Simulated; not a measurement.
# CmTe (CsCl-type structure)

Level of theory: DFT, r²SCAN, scalar-relativistic, collinear spin; plane waves to 500 eV with PAW datasets, Γ-centred 10×10×10 mesh, 0.05 eV Gaussian smearing; PAW files: the program's generated set soft_2.

```
Cm Te
1.0
     3.84419    0.00000    0.00000
     0.00000    3.84419    0.00000
     0.00000    0.00000    3.84419
Cm Te
1 1
Direct
  0.00000 0.00000 0.00000
  0.50000 0.50000 0.50000
```

This is a trial structure: such lanthanide and actinide compounds mostly take the rock-salt structure.

The geometry is fixed. Moments are started on Cm in several ways. q is the propagation vector of an order in a doubled cell, in units of this cell's reciprocal vectors; doubled cells take an equivalent mesh or are counted from a ferromagnetic run in the same cell, unless said otherwise. Energies count from the first row, the state in which the cell was relaxed.

The starts:
- ferromagnetic
- no spin polarisation
- antiparallel, q = (0, 0, 1/2)
- antiparallel, q = (0, 1/2, 1/2)
- antiparallel, q = (1/2, 1/2, 1/2)

**Question.** Which start ends lowest?

**Answer.** Lowest: ferromagnetic.

```
                            start  largest typed moment (μB)  ΔE (meV/atom)  gap on the mesh (eV)  P (GPa)  final spin moments (μB)
                    ferromagnetic                       8.06            0.0                 metal      0.0                  Cm 7.33
             no spin polarisation                       0.00         2696.9                 metal      1.3                     none
    antiparallel, q = (0, 0, 1/2)                       7.00           58.4                 metal      0.0           Cm 7.19, -7.19
  antiparallel, q = (0, 1/2, 1/2)                       7.00           92.1                 metal     -0.2           Cm 7.08, -7.08
antiparallel, q = (1/2, 1/2, 1/2)                       7.00          115.9                 metal     -0.5           Cm 7.00, -7.00
```

The program noted a lower state or an instability beside: antiparallel, q = (0, 0, 1/2); antiparallel, q = (0, 1/2, 1/2); antiparallel, q = (1/2, 1/2, 1/2). The lower rows of the table may be what it saw.

The cell was relaxed in the state of the first row, and its shape doesn't suit: antiparallel, q = (0, 1/2, 1/2) (uneven stress of 1.1 GPa).

The row without spin polarisation prices the pairing of the open shell's electrons, not a magnetic ordering energy.

Only orders that fit these small cells were tried, so the real crystal's order may be another.

Without a U the 5f levels of Cm lie too near the Fermi level, so their share of the states there, and what hangs on it, is overstated. These numbers lack spin–orbit coupling. The run wasn't fully tested for a lower electronic state. Site moments are of spin, integrated over atomic spheres.

Cost: 7 of the runs behind this (inputs of 2 to 4 atoms) took 48 s to 2.4 min of wall time each (median 87 s), on 2 threads (processor not recorded). The program was a development build.
